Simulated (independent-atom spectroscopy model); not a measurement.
EuFe₂P₂: calculated X-ray and electron spectroscopy data

Density 7.022 g/cm³ (from a DFT-relaxed cell); formula mass 326 g/mol; mass fractions Eu 46.7 %, Fe 34.3 %, P 19.0 %.

**Electron mean free paths.** Calculated: TPP-2M for λ, Dirac partial waves of free atoms for elastic scattering, and the effective attenuation length L = λ(1 − 0.738 ω), ω being the single-scattering albedo. The TPP-2M gap parameter is set to 0, which shortens the paths if the solid is an insulator. Both formulas are extrapolated above 2 keV.

TPP-2M valence count per formula unit: 34; free-electron plasmon energy 24.7 eV.

| energy (eV) | inelastic λ (nm) | elastic (nm) | transport (nm) | albedo | attenuation length (nm) |
| --- | --- | --- | --- | --- | --- |
| 200 | 0.615 | 0.334 | 1.04 | 0.371 | 0.447 |
| 300 | 0.770 | 0.411 | 1.42 | 0.352 | 0.570 |
| 500 | 1.07 | 0.540 | 2.27 | 0.320 | 0.817 |
| 700 | 1.35 | 0.649 | 3.25 | 0.294 | 1.06 |
| 1200 | 2.02 | 0.885 | 6.24 | 0.245 | 1.66 |
| 1400 | 2.27 | 0.969 | 7.58 | 0.231 | 1.89 |
| 3870 | 5.12 | 1.84 | 31.1 | 0.142 | 4.59 |
| 4520 | 5.82 | 2.04 | 39.0 | 0.130 | 5.26 |

**X-ray fluorescence.** Simulated primary fluorescence of a thick homogeneous sample (Sherman equation, xraylib cascade cross sections); no secondary enhancement or detector response. Only a fixed set of main lines is modelled (Kα, Kβ; from Sc Lℓ, Lη, Lα, Lβ1-4,6,15, Lγ1-3; from Gd Mα and Mβ, which are rough), and Siegbahn partners within 80 eV are merged at their weighted mean. Lines under 1 keV or 0.3 % are left out.

Conditions: 17.479 keV photons, incidence 60°, take-off 40° from the surface.

| energy (keV) | assignment | relative intensity | depth (μm) |
| --- | --- | --- | --- |
| 5.177 | Eu Lℓ | 1.0 | 3.3 |
| 5.817 | Eu Lη | 0.55 | 4.3 |
| 5.843 | Eu Lα1,2 | 33.7 | 4.4 |
| 6.400 | Fe Kα1,2 | 100.0 | 5.3 |
| 6.438 | Eu Lβ4 | 4.5 | 5.4 |
| 6.457 | Eu Lβ1 | 25.5 | 5.4 |
| 6.571 | Eu Lβ3 | 6.8 | 5.6 |
| 6.617 | Eu Lβ6 | 0.42 | 5.7 |
| 6.844 | Eu Lβ2,15 | 7.9 | 6.1 |
| 7.058 | Fe Kβ1,3 | 8.9 | 3.5 |
| 7.484 | Eu Lγ1 | 2.2 | 2.7 |
| 7.784 | Eu Lγ2,3 | 1.2 | 2.6 |

The depth is the 1/e sampling depth of each line in this geometry.

**Photon attenuation.** Mixture-rule values, computed from tabulated elemental coefficients (Elam et al. 2002): photoabsorption, coherent and incoherent scattering.

| hν (keV) | μ/ρ (cm²/g) | half-value layer (mm) | photo (%) | coherent (%) | incoherent (%) |
| --- | --- | --- | --- | --- | --- |
| 5 | 267.7 | 0.00369 | 98.5 | 1.5 | 0.0 |
| 12.2 | 111.5 | 0.00885 | 98.3 | 1.6 | 0.1 |
| 17.48 | 42.60 | 0.0232 | 97.0 | 2.7 | 0.2 |
| 20 | 29.63 | 0.0333 | 96.3 | 3.3 | 0.3 |
| 24.4 | 17.24 | 0.0572 | 94.9 | 4.4 | 0.6 |
| 50 | 9.400 | 0.105 | 95.9 | 2.8 | 1.3 |
| 131 | 0.8162 | 1.21 | 79.6 | 6.2 | 14.2 |
| 150 | 0.5969 | 1.65 | 74.5 | 6.7 | 18.9 |
| 356 | 0.1365 | 7.23 | 30.2 | 5.8 | 64.0 |
| 511 | 0.09648 | 10.2 | 17.0 | 4.1 | 78.9 |

**Photoelectron survey.** Peak areas are calculated for a homogeneous solid (computed cross sections, dipole angular factors, TPP-2M paths, tabulated binding energies of the elements, no chemical shifts). The TPP-2M gap parameter is set to 0, which shortens the paths if the solid is an insulator. The tabulated P 2p energy lies about 5 eV above that of elemental phosphorus, near the values of phosphates. At this photon energy non-dipole terms are ignored and TPP-2M is extrapolated. Listed are full shells bound by more than 14 eV, with kinetic energy above 150 eV and area above 1 % of the strongest (a doublet is listed only if both partners pass the cuts on binding and kinetic energy, and then whole if its stronger partner passes 1 %); Auger lines and the 2s levels of N, O and F are left out, and shallow levels are bands in real solids.

Conditions: photon energy 5414.7 eV, 54.7° between source and analyser.

Peaks as binding energy (eV) (assignment, relative intensity): 22.0 (Eu 5p, 5.6), 32.0 (Eu 5s, 2.4), 52.7 (Fe 3p, 7.6), 91.3 (Fe 3s, 8.8), 127.7 (Eu 4d5/2, 15.6), 133.0 (Eu 4d3/2, 11.4), 135.3 (P 2p3/2, 1.8), 136.2 (P 2p1/2, 0.91), 189.3 (P 2s, 9.1), 257.0 (Eu 4p3/2, 25.5), 284.0 (Eu 4p1/2, 14.2), 360.0 (Eu 4s, 13.3), 706.8 (Fe 2p3/2, 35.8), 719.9 (Fe 2p1/2, 19.0), 844.6 (Fe 2s, 54.0), 1127.5 (Eu 3d5/2, 73.7), 1158.6 (Eu 3d3/2, 53.4), 1481.0 (Eu 3p3/2, 96.3), 1614.0 (Eu 3p1/2, 51.3), 1800.0 (Eu 3s, 40.4), 2145.5 (P 1s, 100.0).
